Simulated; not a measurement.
SiMo2C in space group P6_3/mmc (No. 194; Si on 2d, Mo on 4f, C on 2a) at seven volumes, DFT-PBEsol with PAW potentials, shape and atoms relaxed at each. One row is withheld.

```tsv
V (Å³/atom)	P (GPa)
11.459	26.61
11.837	16.73
12.214	?
12.592	0.00
12.970	-6.69
13.348	-12.32
13.725	-17.12
```

Q: Fit the shown pressures and predict the withheld one.

A: P = (3/2)B₀(x^(7/2) − x^(5/2))[1 + (3/4)(B′ − 4)(x − 1)] with x = (V₀/V)^(2/3). Least squares on the six rows gives V₀ = 12.594 Å³/atom, B₀ = 236 GPa, B′ = 3.83. At V = 12.214, x = 1.0206 and P = 7.67 GPa. The run itself gave 7.74 GPa.

The start of the workflow was typed in or built on a structure type; neither database checked (COD, Materials Project) lists it. Its standing as an ambient phase is unchecked. The cell was relaxed with PBEsol under the symmetry of its start; its stability against distortions is not shown here. The run is not spin-polarised.

Potentials: the earlier of the program's two PAW sets. The files were generated under PBE; for other functionals the program regenerates the frozen cores, and for LDA and PBEsol the local potential too.
